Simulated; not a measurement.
## Energy ranking of CdHgP structures

All numbers below come from DFT PBE, scalar-relativistic, plane waves, PAW. Settings: cutoff 420 eV, Γ-centred meshes spaced at most about 0.3 Å⁻¹, and about 0.25 Å⁻¹ or finer for metals (2π included), Gaussian smearing. No spin polarisation.

Energies over the elements count from the elements' standard structures at the same level, with no fitted energy shifts. The references include black phosphorus and crystalline Hg.

All energies are static (0 K, no zero-point motion). Larger cells and other orderings weren't all tried, so the list isn't exhaustive. These runs have no spin–orbit coupling, which can matter for Hg. In P4/mmm an odd number of electrons in the primitive cell allows no gap without spin; a larger cell or a magnetic state could open one. The reference form of P is held partly by dispersion forces, which this level lacks.

Invented guesses were relaxed alike, and ends that match in structure were merged. ΔE counts from the first row. Coordination counts P atoms around Cd and Hg (those within 1.25 times the shortest such distance or 1.15 times the sum of covalent radii). The ends were matched against large subsets of the Crystallography Open Database and the Materials Project, so a missing match doesn't prove that a structure is unreported.

| # | reached from | type and space group | atoms | Å³/atom | coordination | ΔE (meV/atom) | gap on mesh (eV) | in databases |
| --- | --- | --- | --- | --- | --- | --- | --- | --- |
| 1 | a relaxed cell, shaken at random and relaxed again | P4_2mc (No. 105) | 6 | 25.0 | Cd 4, Hg 2 | 0 | 0.00 | no match |
| 2 | TbCoC type (P4_2/mmc) | P4_2/mmc (No. 131) | 6 | 25.7 | Cd 4, Hg 2 | 10 | 0.00 | no match |
| 3 | HoCoC type (P4/mmm) | P4/mmm (No. 123) | 3 | 25.8 | Cd 2, Hg 4 | 78 | 0.00 | no match |

The lowest: Space group P4_2mc (No. 105), tetragonal, a = 4.964 Å, c = 6.087 Å. Cd has 4 P at 2.89–2.93 Å and 2 Cd at 3.04 Å; Hg is surrounded by 2 P at 2.56 Å; P has 2 Hg at 2.56 Å and 4 Cd at 2.89–2.93 Å. Its energy over the elements is +0.21 eV/atom. A positive value: parting into the elements would lower its energy. An observed structure of this formula, if there is one, may be missing.

```cif
data_structure
_symmetry_space_group_name_H-M 'P 1'
_symmetry_Int_Tables_number 1
_cell_length_a 4.9636
_cell_length_b 4.9636
_cell_length_c 6.0866
_cell_angle_alpha 90.000
_cell_angle_beta 90.000
_cell_angle_gamma 90.000
_cell_volume 149.96
loop_
_atom_site_label
_atom_site_type_symbol
_atom_site_fract_x
_atom_site_fract_y
_atom_site_fract_z
_atom_site_occupancy
Cd1 Cd 0.00000 0.00000 0.22117 1
Cd2 Cd 0.00000 0.00000 0.72117 1
Hg1 Hg 0.50000 0.50000 0.06470 1
Hg2 Hg 0.50000 0.50000 0.56470 1
P1 P 0.50000 0.00000 0.46414 1
P2 P 0.00000 0.50000 0.96414 1
```

The second: Space group P4_2/mmc (No. 131), tetragonal, a = 5.007 Å, c = 6.162 Å. Cd is surrounded by 4 P at 2.94 Å, 2 Cd at 3.08 Å and 8 Hg at 3.86 Å; Hg has 2 P at 2.50 Å, 2 Hg at 3.08 Å and 8 Cd at 3.86 Å; P has 2 Hg at 2.50 Å and 4 Cd at 2.94 Å. Counting P atoms around Cd and Hg, the first and the second both have Cd 4, Hg 2. Shaken at random and relaxed again, row 2 falls into row 1, 10 meV/atom lower, so it is a saddle point or a shallow minimum. Cells without such a test can be saddle points. Some candidate types were left out of the draw beforehand, so a known form may be missing.
